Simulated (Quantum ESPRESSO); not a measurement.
Field gradients of Rb$_{2}$TeBr$_{6}$ from a PBE PAW density (pw.x of a modified build of Quantum ESPRESSO, JTH datasets) with the all-electron reconstruction of Petrilli and co-workers, 20 Ha, k-mesh 4×4×4 through Γ:

```
CELL_PARAMETERS angstrom
      0.00000     5.42584     5.42584
      5.42584     0.00000     5.42584
      5.42584     5.42584     0.00000
ATOMIC_POSITIONS crystal
  Rb 0.75000 0.75000 0.75000
  Rb 0.25000 0.25000 0.25000
  Te 0.00000 0.00000 0.00000
  Br 0.74996 0.25004 0.74996
  Br 0.25004 0.74996 0.25004
  Br 0.74996 0.25004 0.25004
  Br 0.25004 0.74996 0.74996
  Br 0.74996 0.74996 0.25004
  Br 0.25004 0.25004 0.74996
```
The geometry is a computed Materials Project entry, not a measured one. It is Rb2TeBr6 in Fm-3m; whether this form has been observed was not checked. Stability against distortions was not tested. Forces on the atoms reach 0.13 eV/Å at this level.

Vzz is the sum of three terms, each taken along its main axis: the smooth valence density, the ions (nucleus and frozen core) with the augmentation charges of all other spheres, and the all-electron minus smooth density in the atom's own sphere. The split hangs on the datasets.  Cores are frozen. Against all-electron runs on small test molecules, this scheme's |Vzz| missed by −5 % on Br.

| site | smooth valence density | ions and other spheres | own sphere | Vzz (a.u.) |
|---|---|---|---|---|
| Br (atoms 4, 5, 6, 7, 8, 9) | 0.027 | 0.071 | ? | ? |

### Question
Complete the blanks.

### Answer

- Br (atoms 4, 5, 6, 7, 8, 9), own sphere: 3.611
- Br (atoms 4, 5, 6, 7, 8, 9), Vzz (a.u.): 3.709
